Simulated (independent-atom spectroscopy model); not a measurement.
# Electron backscattering and penetration of Gd₃SiCuSe₇

Material: Gd₃SiCuSe₇, density 6.569 g/cm³ (from a DFT-relaxed cell). Monte Carlo simulation with 6000 electron tracks, free-atom Dirac elastic cross sections and the Joy-Luo stopping power; no straggling, secondaries or channelling.

Input settings:

```yaml
task: "sem"
elements: ["Gd", "Si", "Cu", "Se"]
counts: [3, 1, 1, 7]
density: 6.569   # g/cm^3
beam_energy: [5, 30, 50]   # keV
tilt: 70   # deg
```

Beam tilt 70° from the normal.

```
beam (keV)  backscatter coefficient  mean exit energy / beam energy  depth holding 99 % of tracks (nm)  median deposition depth (nm)  radius holding 90 % of exits (nm)
         5                     0.62                            0.80                                140                            33                                 85
        30                     0.64                            0.85                               2500                           670                               1400
        50                     0.65                            0.85                               5800                          1500                               3200
```

Run: 2.0 s of CPU time on 1 thread of Intel(R) Xeon(R) Processor @ 2.60GHz (shared host), peak memory 0.87 GiB.
